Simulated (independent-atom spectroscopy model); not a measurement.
Simulated ion backscattering from a thin film (Rutherford cross sections with L'Ecuyer screening, mean atomic weights, no energy loss or resonances); ideal resolution, and atoms about as light as the ion give no peak. Conditions: 2 MeV ⁴He ions, scattering angle 160°.

**Question.** Which composition gives this spectrum?

```tsv
energy (keV)	relative intensity
872	7.1
1668	43.1
1715	30.5
1851	100.0
```

In this model the signal per atom, relative to the largest, is 0.0118 for the peak at 872, 0.216 for the peak at 1668, 0.305 for the peak at 1715, 1.00 for the peak at 1851.

A. Rb₂Hg₂RuF₈
B. Rb₂Hg₃Ru₃F₇
C. Rb₂Hg₃Ru₃F₈
D. Rb₂HgRuF₆

**Answer.** D. Assignments: 872 F, 1668 Rb, 1715 Ru, 1851 Hg. Intensity over signal per atom gives F 7.1/0.0118 ≈ 600, Rb 43.1/0.216 ≈ 200, Ru 30.5/0.305 ≈ 100, Hg 100.0/1.00 ≈ 100, in the ratio 6 : 2 : 1 : 1.
